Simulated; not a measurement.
zincblende-structured RaTe

Method: PBE, scalar-relativistic; no spin polarisation; PAW, 600 eV, Γ-centred 6×6×3 mesh, 0.05 eV Gaussian smearing. The datasets are the program's generated set soft_2.

```yaml
crystal:
  lattice:
    - [0.00000, 4.02041, 4.02041]
    - [4.02041, 0.00000, 4.02041]
    - [8.04081, 8.04081, 0.00000]
  atoms:
    - { symbol: Ra, position: [0.00000, 0.00000, 0.00000] }
    - { symbol: Te, position: [0.25000, 0.25000, 0.12500] }
    - { symbol: Ra, position: [0.00000, 0.00000, 0.50000] }
    - { symbol: Te, position: [0.25000, 0.25000, 0.62500] }
```

This is a trial structure: the heavier alkaline earths' oxides and chalcogenides take the rock-salt structure.

The cell above (space group F-43m at a tolerance of 0.05 Å) comes from a relaxation within its symmetry on a finer mesh. All atoms were then moved at random (spread 0.10 Å) and the cell was relaxed without symmetry at fixed volume.

Question: What does it relax into?

Answer: Nothing lower is found: the energy ends within 0.1 meV/atom of the undisturbed cell, though at a tolerance of 0.05 Å the end reads as Cm, so the landscape is flat or the relaxation stopped short. The test covers only distortions that fit this cell.

```json
{"step (a selection, trial steps included)": "1", "E − E(end) (meV/atom)": "41.7"}
{"step (a selection, trial steps included)": "2", "E − E(end) (meV/atom)": "1.3"}
{"step (a selection, trial steps included)": "3", "E − E(end) (meV/atom)": "0.1"}
{"step (a selection, trial steps included)": "4", "E − E(end) (meV/atom)": "0.0"}
{"step (a selection, trial steps included)": "5", "E − E(end) (meV/atom)": "0.0"}
```

 Spin–orbit coupling, which matters for such heavy elements, is left out.

Wall-clock times with 4 atoms in the input, where recorded: PBE single point, 33 s; PBE fixed-volume relaxation, 8.5 min. They ran on 2 threads (processor not recorded). Each time covers all that its run computed. The program was a development build.
